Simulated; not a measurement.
Ce in space group Cmcm (No. 63; Ce on 4c) under volume change, PBEsol (plane waves, PAW), shape and atoms relaxed at each volume.

| V (Å³/atom) | E − E(relaxed) (meV/atom) | P (GPa) |
|---|---|---|
| 21.615 | 39.1 | 6.30 |
| 22.328 | (withheld) | (withheld) |
| 23.040 | (withheld) | (withheld) |
| 23.753 | 0.0 | 0.00 |
| 24.466 | 3.5 | -1.53 |
| 25.178 | 13.2 | -2.78 |
| 25.891 | 28.0 | -3.85 |

**Question.** What belongs in the gaps?

**Answer.** 
- 22.328, E − E(relaxed) (meV/atom): 16.6
- 22.328, P (GPa): 3.90
- 23.040, E − E(relaxed) (meV/atom): 4.0
- 23.040, P (GPa): 1.84

**Question.** What does a third-order Birch–Murnaghan fit give for V₀, B₀ and B′?

**Answer.** V₀ = 23.76 Å³/atom, B₀ = 54.4 GPa, B′ = 4.3.

The workflow started from an entry of the Crystallography Open Database (COD), which files this formula under 3 space groups. It is not the phase usual at ambient conditions (space group No. 225). The cell was relaxed with PBEsol under the symmetry of its start; its stability against distortions is not shown here. The workflow began spin-polarised and lost its moments. The 4f shell is in the valence. No Hubbard U is applied. Spin–orbit coupling is left out wherever it is not named.

Potentials: the later of the program's two PAW sets.
